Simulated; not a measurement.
# PaF₂ (fluorite structure)

Method: PBE+U (U_eff = 3 eV on Pa 5f), scalar-relativistic; collinear spin; PAW, 420 eV, 8×8×8 k-mesh, Gaussian smearing of 0.05 eV. The datasets are the program's generated set soft_2.

Space group Fm-3m (No. 225). a = 6.001 Å, b = 6.001 Å, c = 6.001 Å, α = 90.00°, β = 90.00°, γ = 90.00°
| atom | site | symmetry | x | y | z |
| --- | --- | --- | --- | --- | --- |
| Pa | 4a | m-3m | 0.0000 | 0.0000 | 0.0000 |
| F | 8c | -43m | 0.2500 | 0.7500 | 0.7500 |

The start was a prototype's sites filled with these elements, not a measured cell.

Magnetic state: ferromagnetic, site spin moments Pa 1.81; F 0.07 μB.

The cell above was scaled in volume, with the cubic shape held. Energies are counted from the cell above.

Cell and atoms are those of this level's equilibrium.

The electronic state has lower symmetry than the lattice and leaves a non-hydrostatic stress of up to 0.4 GPa in this cell.

```
V (Å³/atom)  ΔE (meV/atom)  P from the stress (GPa)
     17.015          14.54                     5.11
     17.285           7.36                     3.52
     17.645           1.58                     1.62
     18.005           0.00                     0.00
     18.365           1.55                    -1.41
     18.725           6.22                    -2.76
     19.265          18.63                    -4.53
     19.805          36.53                    -5.98
```

**Question.** Do the energies and the pressures agree? Compare −ΔE/ΔV between neighbouring points (1 meV/Å³ = 0.1602 GPa) with the mean of their pressures.

**Answer.** 
| interval (Å³/atom) | −ΔE/ΔV (GPa) | mean P (GPa) |
| --- | --- | --- |
| 17.01 to 17.28 | 4.3 | 4.3 |
| 17.28 to 17.64 | 2.6 | 2.6 |
| 17.64 to 18.00 | 0.7 | 0.8 |
| 18.00 to 18.37 | -0.7 | -0.7 |
| 18.37 to 18.73 | -2.1 | -2.1 |
| 18.73 to 19.27 | -3.7 | -3.6 |
| 19.27 to 19.81 | -5.3 | -5.3 |
They differ by 0.10 GPa at most.

**Question.** What do the two routes give for V0, B0 and B0′?

**Answer.** A third-order Birch–Murnaghan fit of the energies: V0 = 18.01 Å³/atom, B0 = 77 GPa, B0′ = 4.2. A polynomial of P in ln V, with B = −dP/d ln V at P = 0: V0 = 18.01 Å³/atom, B0 = 78 GPa, B0′ = 5.0. B0′ isn't converged to its last digit.

B0·V0 = 77.4 GPa × 18.01 Å³ = 8.70 eV/atom sets the scale: near the minimum ΔE ≈ ½ B0 V0 x², with x = V/V0 − 1, and a pressure of 0.8 GPa squeezes the volume by about 1 %. At the ends of the curve: x = −5.5 % predicts 13.3 meV/atom and the run gives 14.5; x = +10.0 % predicts 43.3 meV/atom and the run gives 36.5. Compression costs more and expansion less than the parabola says, since the crystal stiffens as it shrinks; B0′ measures that.

Open d and f shells can converge to several self-consistent states; this is the one that the run reached. For elements this heavy, spin–orbit coupling would shift levels and gaps; it isn't included here. The order of the orbitals lowers the symmetry, along an axis that is one of several equivalent ones. Site moments are of spin, integrated over atomic spheres. A U this large suits insulating oxides and halides; in metallic or weakly ionic compounds it tends to overlocalise the f shell and to swell the cell, often by several per cent. Moments, order and f weight that it makes in a metal aren't predictions.

Time and hardware: 8 of the runs behind this (inputs of 3 atoms) took 23 to 50 s of wall time each (median 26 s), on 2 threads (processor not recorded). Launch command: `dft run input.yaml --threads 2 --pin off --max-ram 3072MiB --backend cpu --events-out ev --progress --plain --runs-dir out`. The program was a development build.
